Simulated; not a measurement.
CsBH$_{4}$ in space group F-43m (No. 216; Cs on 4a, B on 4b, H on 16e) at seven volumes, PBEsol in a plane-wave PAW code, cell held cubic and atoms relaxed at each. One row is withheld.

```tsv
V (Å³/atom)	P (GPa)
14.287	1.53
14.758	?
15.229	0.41
15.700	0.00
16.172	-0.34
16.643	-0.62
17.114	-0.84
```

Fit the shown pressures and predict the withheld one.

Third-order Birch–Murnaghan: P = (3/2)B₀(x^(7/2) − x^(5/2))[1 + (3/4)(B′ − 4)(x − 1)] with x = (V₀/V)^(2/3). Least squares on the six rows gives V₀ = 15.698 Å³/atom, B₀ = 12.45 GPa, B′ = 5.67. At V = 14.758, x = 1.0420 and P = 0.92 GPa. The run itself gave 0.92 GPa.

The workflow started from a Materials Project entry (that database holds measured and hypothetical structures alike); the Crystallography Open Database copy checked does not list it. Whether it is the stable phase at ambient conditions was not checked. Symmetry was held in the PBEsol relaxation; its stability against distortions is not shown here. Spin–orbit coupling is left out wherever it is not named.

Potentials: the later of the program's two PAW sets.
